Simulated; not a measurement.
Here is the system:

PbS:
```cif
data_Pb3S3
_chemical_formula_sum 'Pb3 S3'
_space_group_name_H-M_alt 'R3m :H'
_space_group_IT_number 160
_space_group_name_Hall 'R 3 -2"'
_cell_length_a 4.22443
_cell_length_b 4.22443
_cell_length_c 10.34861
_cell_angle_alpha 90.000
_cell_angle_beta 90.000
_cell_angle_gamma 120.000
loop_
_atom_site_label
_atom_site_type_symbol
_atom_site_symmetry_multiplicity
_atom_site_Wyckoff_symbol
_atom_site_fract_x
_atom_site_fract_y
_atom_site_fract_z
_atom_site_occupancy
Pb1 Pb 3 a 0.00000 0.00000 0.75034 1
S1 S 3 a 0.00000 0.00000 0.24966 1
```
(The calculation used a cell of 2 atoms; values per cell refer to that cell.)

This is the r²SCAN-relaxed structure.

Task: All from the unnamed program at the r²SCAN level (PAW), unless another level is named. Predict the electron effective mass.

Result: 0.17, 0.17, 0.18 mₑ (principal values).

Task: Give the band gap.

Result: 0.69 eV (smallest direct gap 0.69 eV).

Task: Predict the formation energy from the elements (no fitted shifts).

Result: -0.66 eV/atom.

The cell lies within 0.08 Å of space group Fm-3m (rock salt), so the lower symmetry may be a remainder of the relaxation. Symmetry was held in the r²SCAN relaxation. The references are the lowest solids computed at this level, not always the standard phases. Spin–orbit coupling is left out wherever it is not named.

Potentials: the later of the program's two PAW sets.
